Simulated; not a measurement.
Input:

Input:
```yaml
crystal:
  lattice:
    - [5.357005, 0.0, 0.0]
    - [0.0, 5.357005, 0.0]
    - [0.0, 0.0, 26.0]
  periodic: [true, true, false]
  atoms:
    - { symbol: Ti, position: [0.18301, 0.68301, 0.5] }
    - { symbol: Ti, position: [0.81699, 0.31699, 0.5] }
    - { symbol: Ti, position: [0.31699, 0.18301, 0.5] }
    - { symbol: Ti, position: [0.68301, 0.81699, 0.5] }
kpoints:
  mp_grid: { grid: [8, 8, 1] }
basis: { xc_grid: 2 }
hamiltonian:
  xc: pbe
  pseudopotentials: { kind: paw }
scf:
  occupations: { method: gaussian, width: 0.1 }
relax:
  f_tol: 0.02
  max_steps: 150
  cell: {}
output:
  eigenvalues: true
```

Output (shortened):

```
Pseudopotential: Ti, paw, valence charge 12
Functional definition: PBE
Crystal: 4 atoms, lattice volume = 746.135 Å³
Basis set: ecut = 420 eV, 14463 PW (Γ), exchange–correlation on 72×72×360 points (8 copies of the dense FFT grid, shifted against one another)
Bands: 29, of which v1, the nominal top of the filled ones, is band 24 counted from 1 (23 counted from 0)
Symmetry: 16 space group operations
Space group: P4/mbm (ITA 127), of the structure as read, at distance tolerance 9.1e-5 Å
k-points: 15 of 64
SCF 1 converged in 10 iterations: F = -9990.403488 eV  dr2 = 9.63e-11
relax step   1: F+E_penalty+E_count = -9990.40348812 eV  Δ(F+E_penalty+E_count) = +0.000e0 eV  max|allowed force component| = 1.262e-1 eV/Å  Δτ_max = 0.0000 Å  P = -3.176 N/m  Ω = 746.135 Å³  fix = [c, alpha, beta]  reactions: c +0.000 N/m  (10 SCF iters, dr2 …
Crystal: 4 atoms, lattice volume = 687.040 Å³
Basis set: ecut = 420 eV, 13431 PW (Γ), exchange–correlation on 72×72×360 points (8 copies of the dense FFT grid, shifted against one another)
SCF 2 converged in 8 iterations: F = -9990.704237 eV  dr2 = 1.35e-7
relax step   2: F+E_penalty+E_count = -9990.70423719 eV  Δ(F+E_penalty+E_count) = -3.007e-1 eV  max|allowed force component| = 7.204e-4 eV/Å  Δτ_max = 0.0336 Å  P = -0.726 N/m  Ω = 687.040 Å³  energy of the carried Pulay correction = +4.143e-4 eV  fix = [c, …
Crystal: 4 atoms, lattice volume = 670.374 Å³
Basis set: ecut = 420 eV, 13067 PW (Γ), exchange–correlation on 72×72×360 points (8 copies of the dense FFT grid, shifted against one another)
SCF 3 converged in 7 iterations: F = -9990.716359 eV  dr2 = 1.18e-7
relax step   3: F+E_penalty+E_count = -9990.71635901 eV  Δ(F+E_penalty+E_count) = -1.212e-2 eV  max|allowed force component| = 1.151e-3 eV/Å  Δτ_max = 0.0042 Å  P = +0.140 N/m  Ω = 670.374 Å³  energy of the carried Pulay correction = +5.374e-4 eV  fix = [c, …
Crystal: 4 atoms, lattice volume = 673.037 Å³
Basis set: ecut = 420 eV, 13135 PW (Γ), exchange–correlation on 72×72×360 points (8 copies of the dense FFT grid, shifted against one another)
SCF 4 converged in 6 iterations: F = -9990.716777 eV  dr2 = 2.04e-8
relax step   4: F+E_penalty+E_count = -9990.71677718 eV  Δ(F+E_penalty+E_count) = -4.182e-4 eV  max|allowed force component| = 4.771e-4 eV/Å  Δτ_max = 0.0011 Å  P = -0.004 N/m  Ω = 673.037 Å³  energy of the carried Pulay correction = +5.175e-4 eV  fix = [c, …
Crystal: 4 atoms, lattice volume = 673.037 Å³
SCF 5 converged in 7 iterations: F = -9990.715481 eV  dr2 = 3.65e-11
relax step   5: F+E_penalty+E_count = -9990.71548054 eV  Δ(F+E_penalty+E_count) = +1.297e-3 eV  max|allowed force component| = 3.879e-4 eV/Å  Δτ_max = 0.0000 Å  P = +0.006 N/m  Ω = 673.037 Å³  fix = [c, alpha, beta]  reactions: c +0.000 N/m  stress off target …
SCF converged after 7 iterations
Free energy (F): -9990.715481 eV
Harris-Foulkes:  -9990.715481 eV  (|F-HF|=6.40e-10)
Internal energy: -9990.638980 eV  (E = F + TS)
E sigma→0 (E₀):  -9990.677230 eV
Entropy (-TS):   -0.076500 eV (-19.125 meV/atom)
Fermi energy:    -4.267663 eV
--- Per-component energies (eV) ---
  E_band       = -1459.607599
  E_kinetic    = 1091.284993
  E_local      = -51291.931391  (includes V_loc(G=0)·N_el)
  E_nonlocal   = 42.057536
  E_hartree    = 24935.132545
  E_xc         = -384.147710
  E_vxc        = -479.932432  (∫ρ·V_xc dr)
  E_paw        = -4195.156491  (= ΣΔE_a)
  E_vpaw       = -691.352793  (= ΣTr[D̂ρ^β])
  E_aug_tail   = 0.000475  (compensation charges beyond the density's cutoff)
  E_ewald      = 19812.121063
  E_smearing   = -0.076500  (= −TS)
  E_closure    = 0.000000  (closes the sum)
  Σ components = -9990.715481   (vs F -9990.715481, Δ=0.00e0)
--- Forces (eV/Å), atoms counted from 1 ---
  atom   1  Ti    -0.00038794    -0.00038794     0.00000000
  atom   2  Ti     0.00038794     0.00038794     0.00000000
  atom   3  Ti     0.00038794    -0.00038794     0.00000000
  atom   4  Ti    -0.00038794     0.00038794     0.00000000
  max |Σ_I F_I| component: 6.94e-17 eV/Å
--- 2D stress c σ (N/m, compression-positive) ---
        0.005592       0.000000       0.000000
        0.000000       0.005592       0.000000
        0.000000       0.000000       0.000000
  P = ½ c Tr σ = 0.0056 N/m
--- Band table (eV; the first three rows and the last of 15) ---
  k-point 0: bands = ["-60.9047", "-60.7081", "-60.7081", "-60.6702", "-37.6013", "-37.4074", "-37.2926", "-37.2926", "-37.2832", "-37.1252", "-37.1252", "-37.0937", "-36.8333", "-36.6508", "-36.4908", "-36.4908", "-8.2244", "-5.3554", "-5.3205", "-5.1779", …
  k-point 1: bands = ["-60.8985", "-60.7204", "-60.7054", "-60.6669", "-37.5968", "-37.3989", "-37.3178", "-37.2781", "-37.2423", "-37.1348", "-37.1231", "-37.0914", "-36.8239", "-36.6701", "-36.5153", "-36.4974", "-8.1051", "-5.6588", "-5.2823", "-5.2732", …
  k-point 2: bands = ["-60.8806", "-60.7482", "-60.6982", "-60.6648", "-37.5853", "-37.3786", "-37.3411", "-37.2635", "-37.1567", "-37.1300", "-37.1173", "-37.0901", "-36.8429", "-36.6919", "-36.5822", "-36.5170", "-7.7596", "-5.8378", "-5.5444", "-5.1753", …
  k-point 14: bands = ["-60.7869", "-60.7869", "-60.7101", "-60.7101", "-37.2210", "-37.2210", "-37.2150", "-37.2150", "-37.1867", "-37.1867", "-37.1277", "-37.1277", "-37.0114", "-37.0114", "-36.6004", "-36.6004", "-5.7880", "-5.7880", "-5.7038", "-5.7038", …
--- Relaxed structure (4 steps of the walk, 4 accepted, 1 SCFs on fresh bases) ---
  F+E_penalty+E_count = -9990.71548054 eV   max|allowed force component| = 3.879e-4 eV/Å   (the final SCF, on the basis selected at the relaxed cell)
  cell:  # Å, volume = 673.0372 Å³
    - [5.087833058352725, 0.0, 0.0]
    - [0.0, 5.087833058352724, 0.0]
    - [0.0, 0.0, 26.0]
  atoms:
    - { symbol: Ti, position: [0.1789918214670073, 0.6789918214670074, 0.5] }
    - { symbol: Ti, position: [0.8210081785329925, 0.3210081785329927, 0.5] }
    - { symbol: Ti, position: [0.3210081785329927, 0.17899182146700732, 0.5] }
    - { symbol: Ti, position: [0.6789918214670073, 0.8210081785329925, 0.5] }
```

Cost: about 2.9 core-minutes (a rough figure) on shared cores.

The layer was typed in or built on a layer type; whether it exists free-standing was not checked. It is flat by the symmetry kept. The PBE relaxation kept the symmetry of its start; its stability against distortions is not shown here. The run is not spin-polarised.

Potentials: the later of the program's two PAW sets.

The program is a plane-wave DFT code.
